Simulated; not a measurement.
Input file for the unnamed code:

Unnamed-code input:
```yaml
crystal:
  lattice:
    - [3.2801982962, 0.0, 0.0]
    - [-1.6400991481, 2.8407350539, 0.0]
    - [0.0, 0.0, 3.9994488316]
  atoms:
    - { symbol: Li, position: [0.3333333333, 0.6666666667, 0.75] }
    - { symbol: F, position: [0.6666666667, 0.3333333333, 0.75] }
    - { symbol: F, position: [0.3333333333, 0.6666666667, 0.25] }
    - { symbol: Li, position: [0.6666666667, 0.3333333333, 0.25] }
kpoints:
  mp_grid: { grid: [10, 10, 7] }
hamiltonian:
  xc: r2scan
  pseudopotentials: { kind: paw }
scf:
  occupations: { method: gaussian, width: 0.01 }
relax:
  f_tol: 0.002
  max_steps: 60
  cell: { stress_tol: 0.03 }
output: { eigenvalues: true }
```

Output (shortened):

```
Relaxation: its limit of steps is 60 (relax.max_steps)
Pseudopotentials: kind: paw
Pseudopotential: Li, paw, valence charge 3
Pseudopotential: F, paw, valence charge 7
Functional definition: r2SCAN
Crystal: 4 atoms, lattice volume = 37.268 Å³
Basis set: ecut = 500 eV, 921 PW (Γ), exchange–correlation on 96×96×120 points (64 copies of the dense FFT grid, shifted against one another)
Bands: 14, of which v1, the nominal top of the filled ones, is band 10 counted from 1 (9 counted from 0)
Symmetry: 24 space group operations
Space group: P63/mmc (ITA 194), of the structure as read, at distance tolerance 3.3e-5 Å
k-points: 56 of 700
PAW frozen core: F, regenerated for the run's functional
Initial wavefunctions: pseudopotential atomic-orbital guess
Eigensolver: davidson
Functional: x = r2scan, c = r2scan; τ floored in thin density (d = 2e-4 eV/Å³)
SCF iter   1: F=—  HF=-2036.471645 eV  |F-HF|=—  |Δ(HF+E_count)|=         —  Δρ=7.57e-3  dr2=1.87e-2  dr2_τ=6.93e-2  ethr=1.77e-3  ⟨swp⟩=6.0  Hψ=3924  notcnv=0
all-band conjugate gradients solve this SCF's bands
preconditioner: auto → none
SCF iter   2: F=—  HF=-2036.564579 eV  |F-HF|=—  |Δ(HF+E_count)|=   9.29e-2  Δρ=4.65e-3  dr2=2.05e-3  dr2_τ=7.19e-4  ethr=9.37e-5  ⟨swp⟩=3.0  Hψ=2128  notcnv=0
SCF iter   3: F=—  HF=-2036.564421 eV  |F-HF|=—  |Δ(HF+E_count)|=   1.58e-4  Δρ=1.57e-3  dr2=3.72e-4  dr2_τ=7.25e-5  ethr=1.03e-5  ⟨swp⟩=2.0  Hψ=1341  notcnv=0
SCF iter   4: F=—  HF=-2036.564395 eV  |F-HF|=—  |Δ(HF+E_count)|=   2.56e-5  Δρ=3.57e-4  dr2=1.98e-5  dr2_τ=3.61e-6  ethr=1.86e-6  ⟨swp⟩=2.0  Hψ=1008  notcnv=0
SCF iter   5: F=—  HF=-2036.564395 eV  |F-HF|=—  |Δ(HF+E_count)|=   1.51e-7  Δρ=4.15e-5  dr2=2.23e-7  dr2_τ=5.86e-8  ethr=9.92e-8  ⟨swp⟩=1.0  Hψ=784  notcnv=0
SCF iter   6: F=-2036.564395 eV  HF=-2036.564395 eV  |F-HF|=1.01e-9  |Δ(HF+E_count)|=   2.45e-7  Δρ=3.38e-6  dr2=1.62e-9  dr2_τ=4.10e-10  ethr=5.00e-10  ⟨swp⟩=4.0  Hψ=3160  notcnv=0
SCF 1 converged in 6 iterations: F = -2036.564395 eV  dr2 = 1.62e-9
relax step   1: F+E_penalty+E_count = -2036.56439549 eV  Δ(F+E_penalty+E_count) = +0.000e0 eV  max|allowed force component| = 1.272e-16 eV/Å  Δτ_max = 0.0000 Å  P = -0.002 GPa  Ω = 37.268 Å³  (6 SCF iters, dr2 threshold 1.00e-7 eV, accepted)
Crystal: 4 atoms, lattice volume = 37.268 Å³
Initial density: handed on by an earlier stage of this run
Initial wavefunctions: pseudopotential atomic-orbital guess (no wavefunctions were taken with the density)
iter 1 solved again at ethr=6.03e-8 eV; its pass at ethr=3.10e-3 eV (dr2=1.21e-5 eV) is discarded
SCF iter   1: F=—  HF=-2036.564395 eV  |F-HF|=—  |Δ(HF+E_count)|=         —  Δρ=3.32e-6  dr2=1.49e-9  dr2_τ=4.05e-10  ethr=6.03e-8  ⟨swp⟩=2.0  Hψ=5758  notcnv=0
preconditioner: auto → none
SCF iter   2: F=—  HF=-2036.564395 eV  |F-HF|=—  |Δ(HF+E_count)|=   8.84e-7  Δρ=1.72e-6  dr2=2.93e-10  dr2_τ=9.56e-11  ethr=7.43e-12  ⟨swp⟩=2.0  Hψ=1248  notcnv=0
SCF iter   3: F=—  HF=-2036.564395 eV  |F-HF|=—  |Δ(HF+E_count)|=  4.39e-10  Δρ=4.78e-7  dr2=4.89e-11  dr2_τ=6.39e-12  ethr=1.46e-12  ⟨swp⟩=2.0  Hψ=1344  notcnv=0
SCF iter   4: F=-2036.564395 eV  HF=-2036.564395 eV  |F-HF|=2.27e-13  |Δ(HF+E_count)|=  5.46e-12  Δρ=8.31e-8  dr2=1.55e-12  dr2_τ=2.00e-13  ethr=1.00e-12  ⟨swp⟩=4.9  Hψ=2759  notcnv=0
SCF 2 converged in 4 iterations: F = -2036.564395 eV  dr2 = 1.55e-12
relax step   2: F+E_penalty+E_count = -2036.56439549 eV  Δ(F+E_penalty+E_count) = -2.926e-10 eV  max|allowed force component| = 1.457e-16 eV/Å  Δτ_max = 0.0000 Å  P = -0.002 GPa  Ω = 37.268 Å³  stress off target by 3.13e-3 GPa  SCF on the basis re-selected at this cell (its energy is not comparable with the rows above)  (4 SCF iters)
basis re-selected at this cell: Δ(F+E_penalty+E_count) = -2.926e-10 eV, ΔP = +0.000 GPa vs the last step
the relaxation is at rest under the 24 symmetry operations that the run kept from its start: a minimum is not shown …
SCF converged after 4 iterations
Stability not checked (too_few_readings)
Free energy (F): -2036.564395 eV
Harris-Foulkes:  -2036.564395 eV  (|F-HF|=2.27e-13)
Internal energy: -2036.564395 eV  (E = F + TS)
E sigma→0 (E₀):  -2036.564395 eV
Fermi energy:    3.627246 eV
--- Per-component energies (eV) ---
  E_band       = -277.867644
  E_kinetic    = 464.727068
  E_local      = -1446.145362  (includes V_loc(G=0)·N_el)
  E_nonlocal   = 79.483603
  E_hartree    = 521.148132
  E_xc         = -181.946323
  E_vxc        = -266.432726  (∫ρ·V_xc dr)
  E_paw        = -450.231272  (= ΣΔE_a)
  E_vpaw       = -171.332152  (= ΣTr[D̂ρ^β])
  E_aug_tail   = 0.002239  (compensation charges beyond the density's cutoff)
  E_vtau       = 19.533373  (kinetic-family band-sum trace: ∫τ·v_τ [+ j·A + Jᵃ·Aᵃ] dr)
  E_ewald      = -1023.539698
  E_core_change = -0.062783  (= ΣΔE_core)
  E_smearing   =  0.000000  (= −TS)
  E_closure    = 0.000000  (closes the sum)
  Σ components = -2036.564395   (vs F -2036.564395, Δ=0.00e0)
  [band-id]    e_kinetic+e_local+e_nonlocal+2·e_hartree+e_vxc+e_vpaw+e_augmentation_tail+e_vtau = -277.867694   (vs E_band -277.867644, Δ=-5.01e-5)
--- Forces (eV/Å), atoms counted from 1 ---
  atom   1  Li     0.00000000     0.00000000     0.00000000
  atom   2  F      0.00000000     0.00000000     0.00000000
  atom   3  F      0.00000000     0.00000000     0.00000000
  atom   4  Li     0.00000000     0.00000000     0.00000000
  max |Σ_I F_I| component: 9.25e-18 eV/Å
--- Stress (GPa, compression-positive) ---
       -0.003133       0.000000       0.000000
        0.000000      -0.003133       0.000000
        0.000000       0.000000       0.001005
  P = ⅓ Tr σ = -0.0018 GPa (-0.018 kbar)
  The stress holds the Pulay correction. Without it, at fixed plane waves, as pw.x and ABINIT print it: P = -0.1065 GPa
  The stress includes an estimate of the error left by incomplete SCF convergence (largest component 0.0001 GPa).
--- Band table (eV; the first three rows and the last of 56) ---
  k-point 0: bands = ["-42.4397", "-42.3592", "-21.6930", "-21.0454", "-3.5127", "-1.9156", "-1.9156", "-1.1299", "-1.1299", "-0.6379", "7.8924", "15.2032", "16.7870", "17.2206"]
  k-point 1: bands = ["-42.4355", "-42.3630", "-21.6682", "-21.0858", "-3.3554", "-1.8757", "-1.8757", "-1.1673", "-1.1673", "-0.7655", "8.1253", "14.2088", "17.1920", "17.1920"]
  k-point 2: bands = ["-42.4238", "-42.3736", "-21.5950", "-21.1936", "-2.9227", "-1.7641", "-1.7641", "-1.2730", "-1.2730", "-1.1303", "8.7977", "12.6708", "17.1829", "17.1829"]
  k-point 55: bands = ["-42.3843", "-42.3820", "-21.4011", "-21.3835", "-2.7192", "-2.6596", "-2.4989", "-2.1872", "-0.8531", "-0.7829", "11.8829", "12.5590", "14.3269", "14.5007"]
  band table: 14 of 14 bands, residual norms ≤ 1.0e-3 eV
--- Relaxed structure (1 steps of the walk, 1 accepted, 1 SCFs on fresh bases) ---
  F+E_penalty+E_count = -2036.56439549 eV   max|allowed force component| = 1.457e-16 eV/Å   (the final SCF, on the basis selected at the relaxed cell)
to start a new deck from the relaxed geometry:
  cell:  # Å, volume = 37.2676 Å³
    - [3.280198296165571, 0.0, 0.0]
    - [-1.6400991480827856, 2.840735053929816, 0.0]
    - [0.0, 0.0, 3.9994488316]
  atoms:
    - { symbol: Li, position: [0.33333333333333326, 0.6666666666666665, 0.75] }
    - { symbol: F, position: [0.6666666666666665, 0.33333333333333326, 0.75] }
    - { symbol: F, position: [0.33333333333333326, 0.6666666666666665, 0.25] }
    - { symbol: Li, position: [0.6666666666666665, 0.33333333333333326, 0.25] }
```

Cost: roughly 7 core-seconds on shared cores.

Space group P6_3/mmc. The start of the workflow was typed in or built on a structure type; neither database checked (COD, Materials Project) lists it. It is not the phase usual at ambient conditions (space group No. 225). The cell was relaxed with r²SCAN under the symmetry of its start; whether a distortion lowers the energy is not shown.

Potentials: the later of the program's two PAW sets.

The unnamed code is a plane-wave DFT program.
